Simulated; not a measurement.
Total density of states per atom from PBEsol in a plane-wave PAW code, in 0.25 eV bins, energy from the valence-band maximum:

(E (eV), states/eV/atom): (-7.85, 0.00); (-7.60, 0.02); (-7.35, 0.21); (-7.10, 0.38); (-6.85, 0.40); (-6.60, 0.38); (-6.35, 0.45); (-6.10, 0.18); (-5.85, 0.14); (-5.60, 0.27); (-5.35, 0.49); (-5.10, 0.37); (-4.85, 0.24); (-4.60, 0.19); (-4.35, 0.31); (-4.10, 0.34); (-3.85, 0.33); (-3.60, 0.39); (-3.35, 0.34); (-3.10, 0.35); (-2.85, 0.40); (-2.60, 0.46); (-2.35, 0.52); (-2.10, 0.65); (-1.85, 0.64); (-1.60, 0.53); (-1.35, 0.56); (-1.10, 0.82); (-0.85, 0.80); (-0.60, 0.44); (-0.35, 0.33); (-0.10, 0.07); (0.15, 0.00); (0.40, 0.00); (0.65, 0.00); (0.90, 0.00); (1.15, 0.00); (1.40, 0.00); (1.65, 0.00); (1.90, 0.00); (2.15, 0.01); (2.40, 0.01); (2.65, 0.01); (2.90, 0.02); (3.15, 0.06); (3.40, 0.09); (3.65, 0.17); (3.90, 0.23); (4.15, 0.35); (4.40, 0.38); (4.65, 0.51); (4.90, 0.61); (5.15, 0.51); (5.40, 0.34); (5.65, 0.47); (5.90, 0.59); (6.15, 0.40)

Question: Which of these materials gives this?
(A) Al2GaN3, Cm (Pearson symbol mS24)
(B) GaN, P6_222 (Ga on 3d, N on 3c)
(C) TaN, P6/mmm (Ta on 1a, Ta on 2d, N on 3f)
(D) AlN, rock salt

Answer: B, GaN, P6_222 (Ga on 3d, N on 3c). Top 1 eV of the valence band: N 2p 87 %, Ga 4p 9 %. Bottom 1 eV of the conduction band: N 2s 41 %, Ga 4s 33 %, N 2p 19 %, Ga 4p 6 %. Projections are on Löwdin-orthogonalised atomic valence shells; empty p or d shells of many metals are not among them.

The start of the workflow was typed in or built on a structure type; neither database checked (COD, Materials Project) lists it. It is not the phase usual at ambient conditions (space group No. 186, 216). The cell was relaxed with PBEsol under the symmetry of its start; its stability against distortions is not shown here. Spin–orbit coupling is left out wherever it is not named.

Potentials: the later of the program's two PAW sets.
